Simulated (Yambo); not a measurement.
A free-standing MoSe2 monolayer (symmetry P-6m2, slab cell 16.3 Å high), G0W0@PBEsol in Yambo with this input:

```
rim_cut
gw0
dyson
el_el_corr
HF_and_locXC
ppa
em1d
rim_w
RandQpts= 1000000
RandGvec= 2 Ry
CUTGeo= "slab z"
EXXRLvcs= 86 Ry
VXCRLvcs= 344 Ry
Chimod= "HARTREE"
% BndsRnXp
 12 | 114 |
%
NGsBlkXp= 7 Ry
% LongDrXp
 1.0 | 1.0 | 0.0 |
%
RandGvecW= 1000 mRy
PPAPntXp= 27.2114 eV
% GbndRnge
 1 | 114 |
%
GTermKind= "BG"
DysSolver= "n"
ExtendOut
```

On a 6×6×1 mesh, with wavefunctions cut at 86 Ry, the gap (K → K) is 2.352 eV and the valence edge shifts by -0.113 eV.

Question: What happens with this change: no stochastic integration of W?

Answer: The gap rises by 1.436 eV, to 3.788 eV; the shift of the valence edge becomes -0.822 eV. Without the stochastic integration, the mesh misses the sharp change of W near q = 0 in a layer: the 1.44 eV of that row are a sampling artefact. Neither run is shown to be the converged limit.

The standard potential for Se keeps a d shell in the valence without the s and p states of that shell. In tests on such compounds this moved G0W0 gaps by up to about 0.9 eV, so absolute quasiparticle energies here are unreliable; differences between settings are what counts.

Spin-orbit coupling is not included.

Geometry relaxed with PBEsol; primitive cell a = 3.268 Å, b = 3.268 Å, c = 16.300 Å, α = 90.00°, β = 90.00°, γ = 120.00°.

A shift is the quasiparticle energy of the state minus its PBEsol energy.
